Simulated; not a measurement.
Relaxed-ion elastic tensor of Li3Sb in space group Fm-3m (No. 225; Li on 4b, Li on 8c, Sb on 4a) in GPa (Voigt order), DFT-r²SCAN with PAW potentials; density 3.38 g/cm³, 17.52 Å³ per atom.

|  | 1 | 2 | 3 | 4 | 5 | 6 |
|---|---|---|---|---|---|---|
| 1 | 48.7 | 26.1 | 26.1 | 0.0 | 0.0 | 0.0 |
| 2 | 26.1 | 48.7 | 26.1 | 0.0 | 0.0 | 0.0 |
| 3 | 26.1 | 26.1 | 48.7 | 0.0 | 0.0 | 0.0 |
| 4 | 0.0 | 0.0 | 0.0 | 50.5 | 0.0 | 0.0 |
| 5 | 0.0 | 0.0 | 0.0 | 0.0 | 50.5 | 0.0 |
| 6 | 0.0 | 0.0 | 0.0 | 0.0 | 0.0 | 50.5 |

Question: Is the crystal mechanically stable?

Answer: Yes: the smallest eigenvalue of C is 22.6 GPa.

Question: Work out the Voigt, Reuss and Hill averages.

Answer: K_V = 33.6, K_R = 33.6, K_H = 33.6; G_V = 34.8, G_R = 21.1, G_H = 28.0 GPa.

Question: Give Young's modulus, Poisson's ratio, Pugh's ratio and the universal anisotropy index.

Answer: E = 9KG/(3K + G) = 65.7 GPa; ν = 0.17; K/G = 1.20 (brittle by the Pugh limit of 1.75); A_U = 5G_V/G_R + K_V/K_R − 6 = 3.24.

Question: Estimate the sound speeds and the Debye temperature.

Answer: v_l = √((K + 4G/3)/ρ) = 4580 m/s, v_t = √(G/ρ) = 2880 m/s, mean 3170 m/s; Θ = (h/k)(3n/4πV)^(1/3) v_m = 363 K.

Question: Give the Zener ratio and Young's modulus along [100], [110] and [111].

Answer: A = 2C44/(C11 − C12) = 4.48; 1/E = S11 − 2(S11 − S12 − S44/2)Γ with Γ = 0, 1/4, 1/3 gives 30.4, 63.9, 101 GPa.

Question: Solve the Christoffel equation for the three sound speeds along [100], [110], [111].

Answer: Eigenvalues of C_ijkl n_j n_l equal ρv². In km/s, slowest first: [100] 3.80, 3.87, 3.87; [110] 1.83, 3.87, 5.10; [111] 2.69, 2.69, 5.47.

The workflow started from a Materials Project entry (that database holds measured and hypothetical structures alike); the Crystallography Open Database files this formula in space group No. 225, but the cells were not matched. Whether it is the stable phase at ambient conditions was not checked. The cell was relaxed with r²SCAN under the symmetry of its start; of distortions, only those at the zone centre were tested. Spin–orbit coupling is left out wherever it is not named.

Potentials: the later of the program's two PAW sets.
